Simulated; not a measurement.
Si:
```
CELL_PARAMETERS angstrom
      5.58650     0.00000     0.00000
      0.00000     5.58650     0.00000
      0.00000     0.00000    30.00000
ATOMIC_POSITIONS crystal
  Si 0.00000 0.00000 0.50000
  Si 0.50000 0.50000 0.50000
  Si 0.14121 0.64121 0.53220
  Si 0.85879 0.35879 0.53220
  Si 0.64121 0.85879 0.46780
  Si 0.35879 0.14121 0.46780
```
Free-standing layer in the xy plane with vacuum along z and no interaction between images.

Relaxed with PBE.

Q: All from the unnamed program at the PBE level (PAW), unless another level is named. Give the electronic character.

A: on the border between metal and semiconductor. The 12 × 12 k-mesh shows a gap of only 0.09 eV around the Fermi level, at a Gaussian smearing of 0.05 eV, so this run doesn't settle which it is.

Q: What about the work function?

A: 4.79 eV.

Space group P-42_1m (buckled pentagonal (penta-graphene)-type). The layer was typed in or built on a layer type; whether it exists free-standing was not checked. The cell was relaxed with PBE under the symmetry of its start. At this level this buckled layer is dynamically unstable (imaginary phonons at Γ).

Potentials: the later of the program's two PAW sets.
